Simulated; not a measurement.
Relaxed ZrN (rock salt):

```xyz
4
Lattice="0.0000 4.5947 4.5947 2.2974 2.2974 4.5947 2.2974 2.2974 0.0000" Properties=species:S:1:pos:R:3 pbc="T T T"
N      0.0000     0.0000     0.0000
N      2.2974     4.5947     6.8921
Zr     2.2974     6.8921     6.8921
Zr     2.2974     4.5947     4.5947
```

A phonon eigenvector at X = (0.5, 0.5, 0.0) is frozen into this cell: atom i moves by Q times the vector below, so Q is the largest atomic displacement, in Å. The cell is held. It is one choice among 2 degenerate patterns. (q is in reciprocal vectors of the primitive cell; the cell shown is doubled to hold the pattern.)

```tsv
atom	x	y	z
N1	0.000	-1.000	0.000
N2	0.000	1.000	0.000
Zr3	0.000	-0.080	0.000
Zr4	0.000	0.080	0.000
```

Method: PBE (plane waves to 420 eV, PAW, scalar-relativistic). k mesh 17×17×17 (Γ-centred), Fermi-Dirac smearing 0.05 eV. E stands for the smeared free energy. Stress and pressure are positive under compression. With partly filled bands, energies and forces of such displacements shift with the k mesh and the smearing. ZrN is run without spin polarisation. ZrN was relaxed with its symmetry unable to fall. ΔE is measured from the undisplaced structure.

| Q (Å) | ΔE (meV/cell) | −dE/dQ from forces (eV/Å) | P (GPa) |
|---|---|---|---|
| -0.100 | [?] | 2.429 | 1.3 |
| -0.083 | 84 | 2.018 | 0.9 |
| -0.067 | [?] | 1.609 | 0.6 |
| -0.050 | 30 | 1.203 | 0.3 |
| -0.033 | [?] | 0.800 | 0.1 |
| -0.017 | 3 | 0.400 | 0.0 |
| 0.000 | 0 | 0.000 | 0.0 |
| 0.017 | 3 | -0.400 | 0.0 |
| 0.033 | [?] | -0.800 | 0.1 |
| 0.050 | 30 | -1.203 | 0.3 |
| 0.067 | [?] | -1.609 | 0.6 |
| 0.083 | 84 | -2.018 | 0.9 |
| 0.100 | [?] | -2.429 | 1.3 |

Problem. Complete the blanks.

Solution. 
- -0.100, ΔE (meV/cell): 121
- -0.067, ΔE (meV/cell): 53
- -0.033, ΔE (meV/cell): 13
- 0.033, ΔE (meV/cell): 13
- 0.067, ΔE (meV/cell): 53
- 0.100, ΔE (meV/cell): 121

(For displaced atoms, the force is minus the slope of the energy, and its curvature is a force constant, which sets phonon frequencies.)
